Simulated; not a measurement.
# Pt structure problem

```yaml
crystal:
  lattice:
    - [0.00000, 2.84390, 2.84390]
    - [2.84390, 0.00000, 2.84390]
    - [2.84390, 2.84390, 0.00000]
  atoms:
    - { symbol: Pt, position: [0.50000, 0.50000, 0.50000] }
    - { symbol: Pt, position: [0.75000, 0.75000, 0.75000] }
```

Question: Give it as an XYZ file.

Answer: 
```xyz
2
Lattice="0.0000 2.8439 2.8439 2.8439 0.0000 2.8439 2.8439 2.8439 0.0000" Properties=species:S:1:pos:R:3 pbc="T T T"
Pt     2.8439     2.8439     2.8439
Pt     4.2658     4.2658     4.2658
```

Cell and atoms are relaxed ones (PBEsol, not spin-polarised, no dispersion term). This is a model phase: the elements were set into a structure type, and it need not exist. By spglib and pymatgen, symprec 0.01 Å.
